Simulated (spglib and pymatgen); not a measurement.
Film: BaF2, Pnma (No. 62), a = 6.7135 Å, b = 4.0526 Å, c = 7.9785 Å, α = β = γ = 90.00°.

Substrate: Ge, Fd-3m, origin choice 1 (No. 227), a = b = c = 5.6749 Å, α = β = γ = 90.00°; face (111).

### Question
Find a small coincidence cell for low-index faces of BaF2 on Ge (111), and its misfit.

### Answer
Several could match; the one computed here: lattice matching after Zur and McGill, cells up to 250 Å², about 3 % in length and 1 % in angle, strain as put on the film; geometry alone, chemistry at the interface ignored.

```json
[
 {"film face": "(100)", "film meshes": "5", "substrate meshes": "12", "area (Å²)": "167.3", "side 1 (Å)": "8.03", "side 2 (Å)": "20.85", "angle (°)": "90.0", "strain 1 (%)": "+0.6", "strain 2 (%)": "+2.9"},
 {"film face": "(010)", "film meshes": "none", "substrate meshes": "–", "area (Å²)": "–", "side 1 (Å)": "–", "side 2 (Å)": "–", "angle (°)": "–", "strain 1 (%)": "–", "strain 2 (%)": "–"},
 {"film face": "(001)", "film meshes": "none", "substrate meshes": "–", "area (Å²)": "–", "side 1 (Å)": "–", "side 2 (Å)": "–", "angle (°)": "–", "strain 1 (%)": "–", "strain 2 (%)": "–"},
 {"film face": "(110)", "film meshes": "none", "substrate meshes": "–", "area (Å²)": "–", "side 1 (Å)": "–", "side 2 (Å)": "–", "angle (°)": "–", "strain 1 (%)": "–", "strain 2 (%)": "–"}
]
```

Ge: Structure: Materials Project mp-32, relaxed with DFT.

The structure is the DFT-relaxed one (GGA, GGA+U or r2SCAN) of Materials Project entry mp-555585. By spglib and pymatgen, symprec 0.01 Å.
